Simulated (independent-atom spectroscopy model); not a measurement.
Calculated: specular X-ray reflectivity by Parratt recursion with Névot-Croce roughness and Henke factors; no beam divergence or background; θ is the grazing angle of incidence, not 2θ. Photon energy 8047.8 eV (λ = 1.5406 Å).

**Question.** A film of Al lies on Si (density 2.33 g/cm³, roughness 0.59 nm). What thickness, density and surface roughness give this curve?

| θ (°) | log₁₀ R |
| --- | --- |
| 0.08 | -0.01 |
| 0.11 | -0.01 |
| 0.14 | -0.01 |
| 0.17 | -0.02 |
| 0.2 | -0.03 |
| 0.23 | -0.12 |
| 0.26 | -0.97 |
| 0.29 | -1.11 |
| 0.32 | -1.58 |
| 0.35 | -1.71 |
| 0.38 | -1.86 |
| 0.41 | -2.21 |
| 0.44 | -2.27 |
| 0.47 | -2.35 |
| 0.5 | -2.64 |
| 0.53 | -2.77 |
| 0.56 | -2.76 |
| 0.59 | -2.95 |
| 0.62 | -3.19 |
| 0.65 | -3.17 |
| 0.68 | -3.23 |
| 0.71 | -3.49 |
| 0.74 | -3.61 |
| 0.77 | -3.56 |
| 0.8 | -3.69 |
| 0.83 | -3.96 |
| 0.86 | -3.96 |
| 0.89 | -3.94 |
| 0.92 | -4.15 |
| 0.95 | -4.38 |
| 0.98 | -4.29 |
| 1.01 | -4.33 |
| 1.04 | -4.61 |
| 1.07 | -4.74 |
| 1.1 | -4.63 |
| 1.13 | -4.74 |
| 1.16 | -5.07 |
| 1.19 | -5.08 |
| 1.22 | -4.97 |
| 1.25 | -5.17 |
| 1.28 | -5.51 |
| 1.31 | -5.39 |
| 1.34 | -5.34 |
| 1.37 | -5.62 |
| 1.4 | -5.93 |
| 1.43 | -5.71 |
| 1.46 | -5.72 |
| 1.49 | -6.11 |
| 1.52 | -6.30 |
| 1.55 | -6.03 |

**Answer.** The curve was made with thickness 38.5 nm, density 2.66 g/cm³ and roughness 0.91 nm. In a fit the fringe spacing fixes the thickness, the fringe contrast, and the critical angle where the film's is the higher one, the density, and the decay at high angle the roughness. Three successive clear minima on this grid, from 1.28° to 1.52°, give λ/(2Δsin θ) ≈ 37 nm without a refraction correction.
